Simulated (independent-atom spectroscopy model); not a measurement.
## Microprobe k-ratios of LaSi₂Ni₂

Material: LaSi₂Ni₂, density 6.356 g/cm³ (from a cell in the Crystallography Open Database). k-ratios are calculated against notional pure-element standards by Monte Carlo with 8000 tracks; absorption is included, secondary fluorescence is not, and H to Be give no line.

Beam 25 keV at normal incidence, take-off angle 52.5°.

```csv
line,mass share (%),k-ratio,k / mass fraction,escaping fraction,mean depth (nm)
La Lα,44.5,0.400,0.90,0.88,580
Si Kα,18.0,0.0856,0.48,0.35,650
Ni Kα,37.6,0.371,0.99,0.91,530
```

Run: 1.3 s of CPU time on 1 thread of Intel(R) Xeon(R) Processor @ 2.60GHz (shared host), peak memory 0.87 GiB. The time includes the standards where they had not yet been cached.
